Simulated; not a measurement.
## Vacancy hop by nudged elastic band: HgF$_{2}$

Launch command:

```bash
dft run input.yaml --threads 4 --pin off --max-ram 8192MiB --backend cpu --events-out ev --progress --plain --runs-dir out
```

input.yaml:

```yaml
crystal:
  lattice:
    - [0.0, 5.620288, 5.620288]
    - [5.620288, 0.0, 5.620288]
    - [5.620288, 5.620288, 0.0]
  atoms:
    - { symbol: Hg, position: [-0.00231857, 0.00066592, 0.00518886] }
    - { symbol: F, position: [0.12361169, 0.12582236, 0.12447732] }
    - { symbol: F, position: [0.37382688, 0.37499399, 0.37386455] }
    - { symbol: Hg, position: [-0.00153522, -0.00242847, 0.4977259] }
    - { symbol: F, position: [0.12809052, 0.12075132, 0.62393013] }
    - { symbol: F, position: [0.37274533, 0.37395576, 0.87826333] }
    - { symbol: Hg, position: [0.00200961, 0.49919886, -0.00324546] }
    - { symbol: F, position: [0.12694559, 0.62641922, 0.12678661] }
    - { symbol: F, position: [0.37690195, 0.87298608, 0.37424108] }
    - { symbol: Hg, position: [0.00193016, 0.49624322, 0.49808364] }
    - { symbol: F, position: [0.12445644, 0.63445723, 0.62649922] }
    - { symbol: F, position: [0.37588058, 0.87358871, 0.87402644] }
    - { symbol: Hg, position: [0.50119983, 0.00345879, -0.00393102] }
    - { symbol: F, position: [0.61819345, 0.12837018, 0.12614277] }
    - { symbol: F, position: [0.87773615, 0.37326088, 0.37268622] }
    - { symbol: Hg, position: [0.49868564, 0.00021593, 0.49903206] }
    - { symbol: F, position: [0.62967681, 0.11869263, 0.62192516] }
    - { symbol: F, position: [0.87624352, 0.37290949, 0.87105985] }
    - { symbol: F, position: [0.63063201, 0.62203571, 0.12287692] }
    - { symbol: F, position: [0.87993703, 0.87382939, 0.36984035] }
    - { symbol: Hg, position: [0.50450995, 0.4976241, 0.49913221] }
    - { symbol: F, position: [0.62281891, 0.62964884, 0.62509009] }
    - { symbol: F, position: [0.87730473, 0.87364694, 0.87317055] }
kpoints:
  mp_grid: { grid: [2, 2, 2] }
magnetization:
  spin_polarized: false
scf:
  occupations: { method: fermi_dirac, width: 0.1 }
hamiltonian:
  pseudopotentials: { kind: paw }
  xc: pbe
basis:
  ecutwfc: 420
neb:
  images: 5
  relax_end_points: true
  climbing: true
  f_tol: 0.05
  max_iterations: 40
  order_check: false
  final_atoms:
    - { symbol: Hg, position: [-0.00231857, 0.00066592, 0.00518886] }
    - { symbol: F, position: [0.12361169, 0.12582236, 0.12447732] }
    - { symbol: F, position: [0.37382688, 0.37499399, 0.37386455] }
    - { symbol: Hg, position: [-0.00153522, -0.00242847, 0.4977259] }
    - { symbol: F, position: [0.12809052, 0.12075132, 0.62393013] }
    - { symbol: F, position: [0.37274533, 0.37395576, 0.87826333] }
    - { symbol: Hg, position: [0.00200961, 0.49919886, -0.00324546] }
    - { symbol: F, position: [0.12694559, 0.62641922, 0.12678661] }
    - { symbol: F, position: [0.37690195, 0.87298608, 0.37424108] }
    - { symbol: Hg, position: [0.00193016, 0.49624322, 0.49808364] }
    - { symbol: F, position: [0.12445644, 0.63445723, 0.62649922] }
    - { symbol: F, position: [0.37588058, 0.87358871, 0.87402644] }
    - { symbol: Hg, position: [0.49734351, 0.50102093, 0.00123982] }
    - { symbol: F, position: [0.61819345, 0.12837018, 0.12614277] }
    - { symbol: F, position: [0.87773615, 0.37326088, 0.37268622] }
    - { symbol: Hg, position: [0.49868564, 0.00021593, 0.49903206] }
    - { symbol: F, position: [0.62967681, 0.11869263, 0.62192516] }
    - { symbol: F, position: [0.87624352, 0.37290949, 0.87105985] }
    - { symbol: F, position: [0.63063201, 0.62203571, 0.12287692] }
    - { symbol: F, position: [0.87993703, 0.87382939, 0.36984035] }
    - { symbol: Hg, position: [0.50450995, 0.4976241, 0.49913221] }
    - { symbol: F, position: [0.62281891, 0.62964884, 0.62509009] }
    - { symbol: F, position: [0.87730473, 0.87364694, 0.87317055] }
```

Origin of the cell: a database entry, scaled a little.

The cell is 2×2×2 cells of HgF2 with one Hg taken out; atom 13 (Hg) hops into the empty site, 3.96 Å away before the end points are relaxed. All atoms were shaken by about 0.02 Å first.

Output (shortened):

```
Warning: neb: disabling space-group detection — the band's intermediate images generally break the endpoint symmetry, so no spatial operation reduces the k-mesh or symmetrises the density, ex […]
Pseudopotentials: kind: paw
Pseudopotential: Hg, paw, valence charge 20, recommended cutoff 420 eV (normal), Hg.paw
Pseudopotential: F, paw, valence charge 7, recommended cutoff 420 eV (normal), F.paw
Functional definition: PBE
  exchange = pbe_x(kappa = kappa, mu = beta*pi^2/3)
  correlation = pbe_c(beta = beta)
parallel-image band execution: 4 concurrent image workers
NEB image 0
Crystal: 23 atoms, lattice volume = 355.063 Å³
Basis set: ecut = 420 eV, 6879 PW (Γ), exchange–correlation on 108×108×108 points (8 copies of the dense FFT grid, shifted against one another)
Bands: 152, of which v1, the nominal top of the filled ones, is band 126 counted from 1 (125 counted from 0)
[… 6 lines left out …]
Initial density: superposition of atomic densities (neutral atoms: chi_scale 0, normalization atom), corrected by the library's trained network
Functional: x = pbe(κ = 0.804, μ = 0.219515), c = pbe(β = 0.066725)
SCF iter   1: F=—  HF=-109611.999329 eV  Δρ=1.05e-2  dr2=6.00e-1  defer=81
SCF iter   2: F=—  HF=-109611.929122 eV  Δρ=3.66e-3  dr2=4.89e-2  defer=144
SCF iter   3: F=—  HF=-109611.923229 eV  Δρ=2.22e-3  dr2=2.38e-2  defer=144
[… 5 lines left out …]
SCF iter   9: F=—  HF=-109611.918744 eV  Δρ=1.13e-5  dr2=7.49e-7  defer=144
SCF iter  10: F=—  HF=-109611.918744 eV  Δρ=6.34e-6  dr2=2.02e-7  defer=144
SCF iter  11: F=-109611.918744 eV  HF=-109611.918744 eV  Δρ=2.85e-6  dr2=3.69e-8
NEB iter   1: max|band force component| = 3.171e1 eV/Å  barrier→ = 11.9828 eV  barrier← = 11.9828 eV  Δτ_max = 0.1974 Å  (88 SCF iters)
NEB iter   2: max|band force component| = 9.170e0 eV/Å  barrier→ = 3.5349 eV  barrier← = 3.5349 eV  Δτ_max = 0.1690 Å  (68 SCF iters)
NEB iter   3: max|band force component| = 4.731e0 eV/Å  barrier→ = 2.0639 eV  barrier← = 2.0640 eV  Δτ_max = 0.1551 Å  (58 SCF iters)
NEB iter   4: max|band force component| = 1.698e0 eV/Å  barrier→ = 1.4184 eV  barrier← = 1.4184 eV  Δτ_max = 0.0820 Å  (58 SCF iters)
NEB iter   5: max|band force component| = 6.362e-1 eV/Å  barrier→ = 1.2972 eV  barrier← = 1.2972 eV  Δτ_max = 0.0817 Å  (57 SCF iters)
NEB iter   6: max|band force component| = 1.852e-1 eV/Å  barrier→ = 1.2689 eV  barrier← = 1.2689 eV  CI = image 3  Δτ_max = 0.0544 Å  (59 SCF iters)
NEB iter   7: max|band force component| = 1.497e-1 eV/Å  barrier→ = 1.2615 eV  barrier← = 1.2615 eV  CI = image 3  Δτ_max = 0.0416 Å  (55 SCF iters)
NEB iter   8: max|band force component| = 7.485e-2 eV/Å  barrier→ = 1.2529 eV  barrier← = 1.2529 eV  CI = image 3  Δτ_max = 0.0616 Å  (57 SCF iters)
NEB iter   9: max|band force component| = 5.970e-2 eV/Å  barrier→ = 1.2466 eV  barrier← = 1.2466 eV  CI = image 3  Δτ_max = 0.0870 Å  (57 SCF iters)
NEB iter  10: max|band force component| = 7.745e-2 eV/Å  barrier→ = 1.2358 eV  barrier← = 1.2358 eV  CI = image 3  Δτ_max = 0.0437 Å  (54 SCF iters)
[… 8 lines left out …]
NEB iter  19: max|band force component| = 9.802e-1 eV/Å  barrier→ = 1.0801 eV  barrier← = 1.0801 eV  CI = image 3  Δτ_max = 0.0875 Å  (63 SCF iters)
NEB iter  20: max|band force component| = 6.221e-1 eV/Å  barrier→ = 1.0807 eV  barrier← = 1.0807 eV  CI = image 3  Δτ_max = 0.0876 Å  (61 SCF iters)
NEB iter  21: max|band force component| = 2.752e-1 eV/Å  barrier→ = 1.0632 eV  barrier← = 1.0632 eV  CI = image 3  Δτ_max = 0.0507 Å  (60 SCF iters)
NEB iter  22: max|band force component| = 9.224e-2 eV/Å  barrier→ = 1.0588 eV  barrier← = 1.0588 eV  CI = image 3  Δτ_max = 0.0583 Å  (53 SCF iters)
NEB iter  23: max|band force component| = 6.899e-2 eV/Å  barrier→ = 1.0539 eV  barrier← = 1.0539 eV  CI = image 3  Δτ_max = 0.1173 Å  (54 SCF iters)
NEB iter  24: max|band force component| = 5.891e-2 eV/Å  barrier→ = 1.0484 eV  barrier← = 1.0484 eV  CI = image 3  Δτ_max = 0.1718 Å  (53 SCF iters)
NEB iter  25: max|band force component| = 1.638e-1 eV/Å  barrier→ = 1.0456 eV  barrier← = 1.0456 eV  CI = image 3  Δτ_max = 0.0806 Å  (56 SCF iters)
NEB iter  26: max|band force component| = 7.643e-2 eV/Å  barrier→ = 1.0437 eV  barrier← = 1.0437 eV  CI = image 3  Δτ_max = 0.0532 Å  (53 SCF iters)
NEB iter  27: max|band force component| = 5.918e-2 eV/Å  barrier→ = 1.0436 eV  barrier← = 1.0436 eV  CI = image 3  Δτ_max = 0.0244 Å  (49 SCF iters)
NEB iter  28: max|band force component| = 4.625e-2 eV/Å  barrier→ = 1.0418 eV  barrier← = 1.0418 eV  CI = image 3  Δτ_max = 0.0000 Å  (49 SCF iters)
--- NEB band (7 images, 28 band iterations, 1574 SCF iterations, 360 more in tests of the images' electronic states and relaxations of end points) ---
  forward barrier  = 1.041828 eV
  backward barrier = 1.041830 eV
  lagrangian_above_aufbau_ev (what the smearing adds, to first order; not taken off the barriers): saddle image -0.196379 eV, end points -0.200048 and -0.199766 eV
  climbing image's point = of an order that was not read
  energies are F+E_penalty+E_count in eV, relative to image 0
  image     s (Å)  Δ vs image 0  max|band force component| (eV/Å)
      0    0.0000      0.000000                                 —
      1    1.1298      0.131687                          4.625e-2
      2    2.2596      0.842139                          2.304e-2
  *   3    3.3895      1.041828                          3.354e-2
      4    4.5926      0.813650                          4.268e-2
      5    5.7959      0.076899                          1.127e-2
      6    6.9994     -0.000002                                 —
```

The converged band:

| image | path over all atoms (Å) | ΔF (eV) | Hg x | y | z (Å) |
| --- | --- | --- | --- | --- | --- |
| 0 | 0.00 | 0.000 | -0.01 | 2.81 | 2.81 |
| 1 | 1.13 | 0.132 | 0.19 | 2.83 | 3.06 |
| 2 | 2.26 | 0.842 | 0.49 | 2.83 | 4.00 |
| 3 | 3.39 | 1.042 | 0.74 | 2.81 | 4.87 |
| 4 | 4.59 | 0.814 | 1.71 | 2.81 | 5.14 |
| 5 | 5.80 | 0.077 | 2.65 | 2.80 | 5.50 |
| 6 | 7.00 | 0.000 | 2.80 | 2.81 | 5.62 |

Highest image (3), forces in eV/Å:

```xyz
23
Lattice="0.000 5.620 5.620 5.620 0.000 5.620 5.620 5.620 0.000" Properties=species:S:1:pos:R:3:forces:R:3 pbc="T T T" image=3
Hg   -0.138    0.276    0.133   -0.034   -0.013   -0.031
F     1.397    1.388    1.143    0.013    0.006    0.009
F     4.423    4.228    4.224    0.004    0.009    0.002
Hg    2.807    2.811    0.010    0.027    0.005   -0.012
F     4.033    4.183    1.608    0.004   -0.013   -0.007
F     7.302    6.762    3.878    0.025    0.008   -0.012
Hg    2.886   -0.113    2.731    0.014   -0.015   -0.003
F     4.470    1.391    4.164    0.010    0.000    0.007
F     7.046    4.220    6.823   -0.009    0.007    0.016
Hg    5.611    2.814    2.801   -0.017   -0.002    0.015
F     7.314    4.148    3.947   -0.007    0.006    0.004
F     9.608    7.011    7.183    0.004    0.001   -0.001
Hg    0.742    2.812    4.870   -0.011    0.013    0.006
F     1.660    4.572    4.009   -0.002   -0.002    0.006
F     4.005    6.990    7.185    0.004   -0.006    0.005
Hg    2.876    5.717    2.729    0.010   -0.011    0.011
F     4.505    7.061    4.554    0.003   -0.010    0.004
F     6.678    9.789    6.778    0.002    0.002    0.001
F     4.025    4.176    7.268   -0.011    0.007    0.002
F     7.341    7.184    9.505   -0.008    0.009    0.001
Hg    5.477    5.309    5.763   -0.024   -0.011   -0.023
F     6.657    7.011    6.722    0.010    0.009   -0.006
F    10.097    9.841   10.200   -0.006    0.000    0.005
```

Barrier of this path: 1.04 eV forwards, 1.04 eV backwards, after 28 band iterations.

Caveats: no spin, though holes on the anions or broken bonds may carry moments; no spin-orbit coupling, though heavy elements are present; the k mesh is coarse if the cell is a metal; a small cell with a neutral vacancy and no spin, whose shape can make like sites unlike; the cell is held at a rescaled volume, and strain moves barriers; the hop was drawn among near neighbours and need not be the easiest path; few images and a loose tolerance, and neither the top nor the ends were tested for their order; another atom moves far along the path.

It ran for 34 min on 4 threads of Arm Neoverse V1 (shared host), peak memory 2.7 GiB, from the program's own first density.
